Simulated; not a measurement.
Here is the system:

NaF:
```yaml
crystal:
  lattice:
    - [0.00000, 2.31878, 2.31878]
    - [2.31878, 0.00000, 2.31878]
    - [2.31878, 2.31878, 0.00000]
  atoms:
    - { symbol: Na, position: [0.00000, 0.00000, 0.00000] }
    - { symbol: F, position: [0.50000, 0.50000, 0.50000] }
```

This is the HSE06-relaxed structure.

Problem. All from the unnamed program at the HSE06 level (PAW), unless another level is named. Give the band gap.

Solution. 8.47 eV (direct).

Problem. What about the valence-band maximum?

Solution. at Γ.

Space group Fm-3m (rock salt). The HSE06 relaxation kept the symmetry of its start. The hybrid was solved on a coarse mesh, the path and, where they were found, the r²SCAN edge points; its band edges are the extreme levels among these.

Potentials: the later of the program's two PAW sets.
